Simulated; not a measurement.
Given:

MgZnO2:
Space group P3m1 (No. 156); a = 3.2243 Å, b = 3.2243 Å, c = 5.0581 Å, α = 90.00°, β = 90.00°, γ = 120.00°

```csv
atom,site,symmetry,x,y,z
Mg,1b,3m.,0.3333,0.6667,0.4963
Zn,1c,3m.,0.6667,0.3333,0.0025
O,1b,3m.,0.3333,0.6667,0.8850
O,1c,3m.,0.6667,0.3333,0.3883
```

This is the LDA-relaxed structure.

Q: All from LDA in a plane-wave PAW code, unless another level is named. Estimate the largest static χ(2) component.

A: 23 pm/V.

Q: What about the electronic dielectric constant ε∞ (DFPT)?

A: 3.77 (xx = yy), 3.73 (zz).

Q: Next, the static dielectric constant ε0 (ions relaxed, cell fixed)?

A: 7.21 (xx = yy), 7.79 (zz).

The first step of the workflow began from a Materials Project structure, measured or hypothetical; the Crystallography Open Database copy checked does not list it. With Mg and Zn taken as one species the cell has the higher symmetry P6_3mc, so it may be an ordered model of a mixed-site phase. Its standing as an ambient phase is unchecked. Symmetry was held in the LDA relaxation; phonons on a q-mesh show no instability.

Potentials: the later of the program's two PAW sets.
